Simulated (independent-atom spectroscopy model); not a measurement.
Yb₃PbO: calculated X-ray and electron spectroscopy data

Density 10.747 g/cm³ (from a cell in the Crystallography Open Database); formula mass 742 g/mol; mass fractions Yb 69.9 %, Pb 27.9 %, O 2.2 %.

**Electron-excited X-ray lines.** Line intensities are computed for a thin foil, without absorption or detector efficiency. Only a fixed set of main lines is modelled (Kα, Kβ; from Sc Lℓ, Lη, Lα, Lβ1-4,6,15, Lγ1-3; from Gd Mα and Mβ, which are rough), and Siegbahn partners within 80 eV are merged at their weighted mean. Lines under 0.5 % are left out.

Conditions: 300 keV beam, spectrum up to 20 keV.

| energy (keV) | assignment | relative intensity |
| --- | --- | --- |
| 0.525 | O Kα1,2 | 10.1 |
| 1.522 | Yb Mα1,2 | 100.0 |
| 1.570 | Yb Mβ | 25.9 |
| 2.347 | Pb Mα1,2 | 32.8 |
| 2.444 | Pb Mβ | 17.0 |
| 6.545 | Yb Lℓ | 2.8 |
| 7.411 | Yb Lα1,2 | 63.1 |
| 7.580 | Yb Lη | 0.71 |
| 8.313 | Yb Lβ4 | 5.2 |
| 8.402 | Yb Lβ1 | 26.6 |
| 8.456 | Yb Lβ6 | 0.66 |
| 8.537 | Yb Lβ3 | 6.9 |
| 8.757 | Yb Lβ2,15 | 10.7 |
| 9.184 | Pb Lℓ | 1.1 |
| 9.780 | Yb Lγ1 | 4.7 |
| 10.121 | Yb Lγ2,3 | 3.0 |
| 10.450 | Pb Lα2 | 2.2 |
| 10.551 | Pb Lα1 | 19.3 |
| 12.307 | Pb Lβ4 | 0.98 |
| 12.614 | Pb Lβ1 | 7.5 |
| 12.620 | Pb Lβ2,15 | 4.1 |
| 12.794 | Pb Lβ3 | 1.1 |
| 14.765 | Pb Lγ1 | 1.5 |

**X-ray optical constants.** Computed refractive index n = 1 − δ + iβ (Henke tables, independent atoms, no near-edge structure). The attenuation length counts photoabsorption alone, and no critical angle is given where β exceeds 0.3 δ.

```csv
hν (eV),δ,β,attenuation length (μm),critical angle (°)
277,6.549e-03,6.216e-03,0.0573,–
929.7,1.255e-03,5.203e-04,0.204,–
2210,2.761e-04,1.276e-04,0.350,–
2293.2,2.608e-04,1.124e-04,0.383,–
6550,3.942e-05,4.462e-06,3.38,0.509
12398.4,1.117e-05,1.358e-06,5.86,0.271
```

The total electron density is 2.62 per Å³.

**Electron mean free paths.** Computed with TPP-2M (inelastic) and free-atom Dirac partial waves (elastic, transport); the effective attenuation length for overlayers is L = λ(1 − 0.738 ω) with albedo ω = λ/(λ + λ_tr). The TPP-2M gap parameter is set to 0, which shortens the paths if the solid is an insulator. Both formulas are extrapolated above 2 keV.

TPP-2M valence count per formula unit: 34; free-electron plasmon energy 20.2 eV.

| energy (eV) | inelastic λ (nm) | elastic (nm) | transport (nm) | albedo | attenuation length (nm) |
| --- | --- | --- | --- | --- | --- |
| 200 | 0.632 | 0.392 | 2.50 | 0.202 | 0.538 |
| 619 | 1.26 | 0.743 | 2.98 | 0.297 | 0.984 |
| 1000 | 1.78 | 0.951 | 4.13 | 0.301 | 1.38 |
| 1200 | 2.04 | 1.04 | 4.91 | 0.293 | 1.60 |
| 1400 | 2.29 | 1.13 | 5.69 | 0.287 | 1.81 |
| 2000 | 3.02 | 1.36 | 8.31 | 0.267 | 2.43 |
| 4400 | 5.69 | 2.09 | 22.2 | 0.204 | 4.83 |
| 10000 | 11.3 | 3.32 | 69.2 | 0.140 | 10.1 |
